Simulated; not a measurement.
A run. Input:

Input:
```yaml
crystal:
  lattice:
    - [2.1348310463, 1.2325452793, 7.0985697125]
    - [-2.1348310463, 1.2325452793, 7.0985697125]
    - [0.0, -2.4650905586, 7.0985697125]
  atoms:
    - { symbol: Zn, position: [0.3697946821, 0.3697946821, 0.3697946821] }
    - { symbol: Cd, position: [0.8823738534, 0.8823738534, 0.8823738534] }
    - { symbol: Te, position: [0.4927119283, 0.4927119283, 0.4927119283] }
    - { symbol: Se, position: [0.0051395363, 0.0051395363, 0.0051395363] }
kpoints:
  mp_grid: { grid: [11, 11, 11] }
  band_path:
    path:
      - [[0.0, 0.0, 0.0], [0.5, 0.5, 0.5], [0.8132344096, 0.1867655904, 0.5]]  # Γ-T-H_2
      - [[0.5, -0.1867655904, 0.1867655904], [0.5, 0.0, 0.0], [0.0, 0.0, 0.0], [0.3433827952, -0.3433827952, 0.0]]  # H_0-L-Γ-S_0
      - [[0.6566172048, 0.0, 0.3433827952], [0.5, 0.0, 0.5], [0.0, 0.0, 0.0]]  # S_2-F-Γ
    npoints: 16
basis: { xc_grid: 2 }
hamiltonian:
  xc: pbesol
  pseudopotentials: { kind: paw }
scf:
  n_extra_bands: 8
  convergence: { dr2_threshold: 0.0000000001 }
  occupations: { method: gaussian, width: 0.05 }
checkpoint: { write: metal.run }
output:
  forces: true
  stress: true
  eigenvalues: true
  cutoff_correction: 700 eV
  dos:
    e_range: [-15.0, 12.0]
    de: 0.05
    nscf_kmesh: { grid: [17, 17, 17] }
    projected: { site_lists: { cell: [Cd, Se, Te, Zn] } }
```

Output (shortened):

```
basis.fft_grid_basis auto: the FFT boxes are laid along the combinations [[1, 0, -1], [0, 1, -1], [0, 0, 1]] of the cell's own vectors, 4.270, 4.270 and 7.514 …
Pseudopotential: Zn, paw, valence charge 12
Pseudopotential: Cd, paw, valence charge 20
Pseudopotential: Te, paw, valence charge 16
Pseudopotential: Se, paw, valence charge 16
Functional definition: PBEsol
Crystal: 4 atoms, lattice volume = 112.070 Å³
Basis set: ecut = 420 eV, 2165 PW (Γ), FFT grids on a1−a3, a2−a3, a3, exchange–correlation on 60×60×108 points (8 copies of the dense FFT grid, shifted against one another)
Bands: 40, of which v1, the nominal top of the filled ones, is band 32 counted from 1 (31 counted from 0)
Symmetry: 6 space group operations
Space group: R3m (ITA 160), of the structure as read, at distance tolerance 4.8e-5 Å
k-points: 146 of 1331 (time reversal used)
SCF iter   1: F=—  HF=-23792.420029 eV  |F-HF|=—  |Δ(HF+E_count)|=         —  Δρ=3.68e-3  dr2=1.81e-2  ethr=1.77e-3  ⟨swp⟩=7.3  Hψ=24360  notcnv=0  defer=78
preconditioner: auto → Resta (q_TF=auto, 2.485 Å⁻¹)
SCF iter   2: F=—  HF=-23792.415160 eV  |F-HF|=—  |Δ(HF+E_count)|=   4.87e-3  Δρ=1.43e-3  dr2=3.82e-3  ethr=2.82e-5  ⟨swp⟩=2.0  Hψ=10325  notcnv=0  defer=284
SCF iter   3: F=—  HF=-23792.414764 eV  |F-HF|=—  |Δ(HF+E_count)|=   3.96e-4  Δρ=8.64e-4  dr2=8.04e-4  ethr=5.96e-6  ⟨swp⟩=2.0  Hψ=7862  notcnv=0  defer=284
SCF iter   4: F=—  HF=-23792.414670 eV  |F-HF|=—  |Δ(HF+E_count)|=   9.41e-5  Δρ=3.42e-4  dr2=1.54e-4  ethr=1.26e-6  ⟨swp⟩=2.0  Hψ=7001  notcnv=0  defer=284
SCF iter   5: F=—  HF=-23792.414734 eV  |F-HF|=—  |Δ(HF+E_count)|=   6.41e-5  Δρ=1.30e-4  dr2=3.20e-5  ethr=2.41e-7  ⟨swp⟩=2.0  Hψ=7298  notcnv=0  defer=284
SCF iter   6: F=—  HF=-23792.414779 eV  |F-HF|=—  |Δ(HF+E_count)|=   4.49e-5  Δρ=4.42e-5  dr2=2.82e-6  ethr=5.00e-8  ⟨swp⟩=2.0  Hψ=8073  notcnv=0  defer=284
SCF iter   7: F=—  HF=-23792.414774 eV  |F-HF|=—  |Δ(HF+E_count)|=   4.29e-6  Δρ=1.20e-5  dr2=2.35e-7  ethr=4.41e-9  ⟨swp⟩=2.0  Hψ=8194  notcnv=0  defer=284
SCF iter   8: F=—  HF=-23792.414775 eV  |F-HF|=—  |Δ(HF+E_count)|=   4.23e-7  Δρ=5.81e-6  dr2=3.61e-8  ethr=3.67e-10  ⟨swp⟩=2.0  Hψ=9604  notcnv=0  defer=284
SCF iter  12: F=-23792.414775 eV  HF=-23792.414775 eV  |F-HF|=1.46e-11  |Δ(HF+E_count)|=  4.00e-11  Δρ=1.41e-7  dr2=1.95e-11  ethr=1.00e-12  ⟨swp⟩=4.4  Hψ=19950  notcnv=0
SCF 1 converged in 12 iterations: F = -23792.414775 eV  dr2 = 1.95e-11
NSCF: frozen V_eff on 115 k-points
NSCF: frozen V_eff on 489 k-points
SCF converged after 12 iterations
Free energy (F): -23792.414775 eV
Harris-Foulkes:  -23792.414775 eV  (|F-HF|=1.46e-11)
Internal energy: -23792.414689 eV  (E = F + TS)
E sigma→0 (E₀):  -23792.414732 eV
Entropy (-TS):   -0.000086 eV (-0.021 meV/atom)
Estimated correction to a cutoff of 700 eV: -0.005807 eV
Fermi energy:    7.727507 eV
--- Per-component energies (eV) ---
  E_band       = -1167.399955
  E_kinetic    = 935.504507
  E_local      = -9767.100179  (includes V_loc(G=0)·N_el)
  E_nonlocal   = -247.572975
  E_hartree    = 4743.711028
  E_xc         = -537.196368
  E_vxc        = -475.036175  (∫ρ·V_xc dr)
  E_paw        = -12258.716066  (= ΣΔE_a)
  E_vpaw       = -1100.615837  (= ΣTr[D̂ρ^β])
  E_aug_tail   = -0.001162  (compensation charges beyond the density's cutoff)
  E_ewald      = -6663.566056
  E_core_change = 2.522580  (= ΣΔE_core)
  E_smearing   = -0.000086  (= −TS)
  E_closure    = 0.000000  (closes the sum)
  Σ components = -23792.414775   (vs F -23792.414775, Δ=0.00e0)
  [band-id]    e_kinetic+e_local+e_nonlocal+2·e_hartree+e_vxc+e_vpaw+e_augmentation_tail = -1167.399764   (vs E_band -1167.399955, Δ=1.91e-4)
--- Forces (eV/Å), atoms counted from 1 ---
  atom   1  Zn     0.00000000     0.00000000     0.00012060
  atom   2  Cd     0.00000000     0.00000000     0.00032897
  atom   3  Te     0.00000000     0.00000000     0.00011659
  atom   4  Se     0.00000000     0.00000000    -0.00056580
  max |Σ_I F_I| component: 3.61e-7 eV/Å
--- Stress (GPa, compression-positive) ---
       -0.000170       0.000000       0.000000
        0.000000      -0.000170       0.000000
        0.000000       0.000000      -0.002335
  P = ⅓ Tr σ = -0.0009 GPa (-0.009 kbar)
--- Band table (eV; the first three rows and the last of 146) ---
  k-point 0: bands = ["-94.5344", "-55.6337", "-55.6337", "-55.6206", "-40.0625", "-40.0625", "-40.0485", "-40.0485", "-40.0477", "-28.4775", "-28.4629", "-28.4629", "-28.4287", "-28.4287", "-5.7159", "-3.7338", "-0.8126", "-0.8126", "-0.6763", "-0.5678", …
  k-point 1: bands = ["-94.5344", "-55.6338", "-55.6337", "-55.6206", "-40.0625", "-40.0625", "-40.0486", "-40.0485", "-40.0477", "-28.4774", "-28.4629", "-28.4629", "-28.4287", "-28.4286", "-5.6865", "-3.7067", "-0.8047", "-0.7993", "-0.6686", "-0.5695", …
  k-point 2: bands = ["-94.5344", "-55.6338", "-55.6338", "-55.6206", "-40.0625", "-40.0624", "-40.0486", "-40.0486", "-40.0477", "-28.4773", "-28.4630", "-28.4629", "-28.4287", "-28.4282", "-5.6058", "-3.6339", "-0.7849", "-0.7620", "-0.6460", "-0.5682", …
  k-point 145: bands = ["-94.5344", "-55.6338", "-55.6337", "-55.6206", "-40.0625", "-40.0625", "-40.0486", "-40.0485", "-40.0477", "-28.4774", "-28.4629", "-28.4629", "-28.4287", "-28.4286", "-5.6549", "-3.7687", "-0.8035", "-0.7952", "-0.7605", "-0.5689", …
```

Cost: very roughly 6 core-minutes on shared cores.

The workflow started from a Materials Project entry (that database holds measured and hypothetical structures alike); the Crystallography Open Database copy checked does not list it. Its standing as an ambient phase is unchecked. The cell was relaxed with PBEsol under the symmetry of its start; its stability against distortions is not shown here. Spin–orbit coupling is left out wherever it is not named.

Potentials: the later of the program's two PAW sets.

The program is a plane-wave DFT code.
